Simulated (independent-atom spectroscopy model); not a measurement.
Calculated thin-foil intensities (RBEB ionisation, xraylib yields and rates) for an ideal detector. Only a fixed set of main lines is modelled (Kα, Kβ; from Sc Lℓ, Lη, Lα, Lβ1-4,6,15, Lγ1-3; from Gd Mα and Mβ, which are rough), and Siegbahn partners within 80 eV are merged at their weighted mean. Lines under 0.5 % are left out. Conditions: 100 keV beam, spectrum up to 40 keV.

Q: Every element of the compound shows at least one peak. Which elements are present, and in what ratio?

| energy (keV) | relative intensity |
| --- | --- |
| 1.239 | 33.5 |
| 1.254 | 21.2 |
| 1.272 | 13.0 |
| 2.307 | 100.0 |
| 2.464 | 6.2 |
| 5.546 | 2.0 |
| 6.269 | 46.8 |
| 6.284 | 0.55 |
| 6.940 | 4.0 |
| 6.977 | 20.5 |
| 7.097 | 5.6 |
| 7.367 | 7.9 |
| 8.105 | 3.6 |
| 8.413 | 2.3 |

In this model the signal per atom, relative to the largest, is 0.937 for the peak at 6.269, 0.846 for the peak at 1.254, 1.00 for the peak at 2.307.

A: Tb₂MgS₄. Assignments: 1.239 Tb Mα1,2, 1.254 Mg Kα1,2, 1.272 Tb Mβ, 2.307 S Kα1,2, 2.464 S Kβ1,3, 5.546 Tb Lℓ, 6.269 Tb Lα1,2, 6.284 Tb Lη, 6.940 Tb Lβ4, 6.977 Tb Lβ1, 7.097 Tb Lβ3, 7.367 Tb Lβ2,15, 8.105 Tb Lγ1, 8.413 Tb Lγ2,3. Intensity over signal per atom gives Tb 46.8/0.937 ≈ 50, Mg 21.2/0.846 ≈ 25, S 100.0/1.00 ≈ 100, in the ratio 2 : 1 : 4.
